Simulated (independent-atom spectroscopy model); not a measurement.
# ErAl₂Ge₂: microprobe k-ratios

Material: ErAl₂Ge₂, density 6.002 g/cm³ (from a DFT-relaxed cell). Simulated microprobe data: single-scattering Monte Carlo (8000 tracks, Dirac elastic cross sections, Joy-Luo stopping), k-ratios against notional pure-element standards, absorption on the way out, no fluorescence or Coster-Kronig feeding. H to Be give no line.

Input settings:

```yaml
task: "epma"
elements: ["Er", "Al", "Ge"]
counts: [1, 2, 2]
density: 6.002   # g/cm^3
beam_energy: 20.0   # keV
take_off_angle: 40   # deg
```

Beam 20 keV at normal incidence, take-off angle 40°.

| line | mass share (%) | k-ratio | k / mass fraction | escaping fraction | mean depth (nm) |
| --- | --- | --- | --- | --- | --- |
| Er Lα | 45.7 | 0.412 | 0.90 | 0.95 | 370 |
| Al Kα | 14.7 | 0.0479 | 0.33 | 0.23 | 490 |
| Ge Lα | 39.6 | 0.370 | 0.93 | 0.55 | 500 |

Run: 0.99 s of CPU time on 1 thread of Intel(R) Xeon(R) Processor @ 2.60GHz (shared host), peak memory 0.87 GiB. The time includes the standards where they had not yet been cached.
